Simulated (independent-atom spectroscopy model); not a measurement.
Calculated: angle-resolved photoelectron peak ratio of a uniform film on a substrate, with effective attenuation lengths from TPP-2M inelastic mean free paths (nominal band gaps) corrected for elastic scattering by the single-scattering albedo, Dirac-Hartree-Slater cross sections, magic-angle geometry in the dipole approximation. Angles are from the surface normal. Film Ag (10.23 g/cm³) on Si (2.33 g/cm³), photon energy 1253.6 eV, peaks Ag 3d5/2 (film) and Si 2s (substrate).

Attenuation lengths: 1.04 nm for the film peak in the film, 1.25 nm for the substrate peak in the film and 2.33 nm in the substrate.

Task: The model is R = R∞·[1 − exp(−d/(L_f cos θ))]/exp(−d/(L_s cos θ)), with L_f and L_s the lengths of the film and substrate peaks in the film, and R∞ = 6.270 the ratio of the two bulk signals. How thick is the film?

| emission angle (°) | film/substrate ratio |
| --- | --- |
| 0 | 2.14 |
| 10 | 2.17 |
| 20 | 2.29 |
| 30 | 2.51 |
| 40 | 2.88 |
| 45 | 3.16 |
| 50 | 3.54 |
| 55 | 4.05 |

Result: d = 0.32 nm. At normal emission 1 − exp(−d/L_f) = 0.264 and exp(−d/L_s) = 0.774, which gives R ≈ 2.14.
